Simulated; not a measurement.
N:
```xyz
4
Lattice="4.4170 0.0000 0.0000 -2.2085 3.8253 0.0000 0.0000 0.0000 7.5283" Properties=species:S:1:pos:R:3 pbc="T T T"
N      0.0000     2.5502     2.4332
N      2.2085     1.2751     5.0951
N      2.2085     1.2751     6.1974
N      0.0000     2.5502     1.3309
```

Relaxed with PBE. Special points in fractions of this cell's reciprocal vectors: Γ (0.000, 0.000, 0.000); M (0.500, 0.000, 0.000); K (0.333, 0.333, 0.000); A (0.000, 0.000, 0.500); L (0.500, 0.000, 0.500); H (0.333, 0.333, 0.500).

Q: List the band energies nearest the valence-band maximum at these points for PBE (plane waves, PAW).

A: In eV from the valence-band maximum; about four levels below and three above (degenerate sets whole), none deeper than 8.9 eV; points with the same levels are listed once.

```
k                                below                above
-  -----------------------------------  -------------------
Γ               -1.50 -1.50 -0.68 0.00  8.01 8.01 8.34 8.34
M              -1.61 -1.52 -0.34 -0.13       7.51 7.81 8.02
K        -1.66 -1.66 -1.59 -0.22 -0.22       7.46 7.90 7.90
A  -1.53 -1.53 -1.53 -1.53 -0.32 -0.32  8.17 8.17 8.17 8.17
L              -1.57 -1.57 -0.25 -0.25  7.76 7.76 8.09 8.09
H              -1.64 -1.64 -0.24 -0.24  7.85 7.85 7.93 7.93
```

Space group P6_3/mmc. The first step of the workflow began from a Materials Project structure, measured or hypothetical; the Crystallography Open Database copy checked does not list it. It is not the usual solid phase (space group No. 205). Symmetry was held in the PBE relaxation; its stability against distortions is not shown here. The substance is a gas or liquid at ambient conditions. A crystal of weakly bound molecules computed without a dispersion correction: the cell and the soft elastic constants depend strongly on that.

Potentials: the later of the program's two PAW sets.
